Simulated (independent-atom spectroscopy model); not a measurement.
**X-ray reflectivity of BaTiO₃ / SiO₂**

Simulated: specular X-ray reflectivity by Parratt recursion with Névot-Croce roughness and Henke factors; no beam divergence or background; θ is the grazing angle of incidence, not 2θ. Photon energy 8047.8 eV; layers from the top.

| layer | density (g/cm³) | thickness (nm) | roughness of its top (nm) |
| --- | --- | --- | --- |
| BaTiO₃ | 5.95 | 8.01 | 0.98 |
| SiO₂ | 2.2 | substrate | 0.44 |

```
θ (°)  log₁₀ R
  0.1    -0.03
 0.15    -0.05
  0.2    -0.09
 0.25    -0.24
  0.3    -0.40
 0.35    -0.60
  0.4    -0.85
 0.45    -1.17
  0.5    -1.56
 0.55    -2.06
  0.6    -2.78
 0.65    -3.67
  0.7    -3.16
 0.75    -2.86
  0.8    -2.77
 0.85    -2.80
  0.9    -2.92
 0.95    -3.12
    1    -3.40
 1.05    -3.79
  1.1    -4.37
 1.15    -5.02
  1.2    -4.66
 1.25    -4.33
  1.3    -4.20
 1.35    -4.17
  1.4    -4.23
 1.45    -4.34
  1.5    -4.51
 1.55    -4.72
  1.6    -4.94
 1.65    -5.12
  1.7    -5.21
 1.75    -5.21
  1.8    -5.21
 1.85    -5.22
  1.9    -5.26
 1.95    -5.33
    2    -5.42
 2.05    -5.53
  2.1    -5.64
 2.15    -5.74
  2.2    -5.83
 2.25    -5.91
  2.3    -5.97
 2.35    -6.03
  2.4    -6.10
 2.45    -6.17
  2.5    -6.25
 2.55    -6.33
```

The reflectivity stays below one half from 0.3° on. Away from its ends the grid shows 2 minima deeper than 0.02 in log₁₀ R, and log₁₀ R is -6.3 at 2.55°.
